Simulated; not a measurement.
Each is relaxed and computed with plane-wave PAW r²SCAN. Which is the only metal?
(A) NiGe, Pnma (Ni on 4c, Ge on 4c)
(B) In2Ge2O7, C2/m (Pearson symbol mS22)
(C) SiGe, Pmma (Si on 2e, Si on 2f, Ge on 2e, Ge on 2f)
(D) Rb2NiO2, I4/mmm (Rb on 4e, Ni on 2a, O on 4e)

A, NiGe, Pnma (Ni on 4c, Ge on 4c). NiGe: metal; SiGe: gap 0.55 eV (indirect); Rb2NiO2: gap 1.80 eV (indirect); In2Ge2O7: gap 2.75 eV (direct). Spin orders computed, not proven ground states: Rb2NiO2, I4/mmm (Rb on 4e, Ni on 2a, O on 4e) ferromagnetic. Typed or built starts, not in the databases checked: SiGe, Pmma (Si on 2e, Si on 2f, Ge on 2e, Ge on 2f). Standing as an ambient phase not checked: Rb2NiO2, I4/mmm (Rb on 4e, Ni on 2a, O on 4e); In2Ge2O7, C2/m (Pearson symbol mS22). Began spin-polarised and lost the moments: NiGe, Pnma (Ni on 4c, Ge on 4c). All cells were relaxed under the symmetry of their starts (and spin orders); stability against distortions was not tested throughout. No Hubbard U is applied. Scalar-relativistic: spin–orbit coupling is off unless named, which matters more the heavier the elements.

Potentials: the later of the program's two PAW sets.
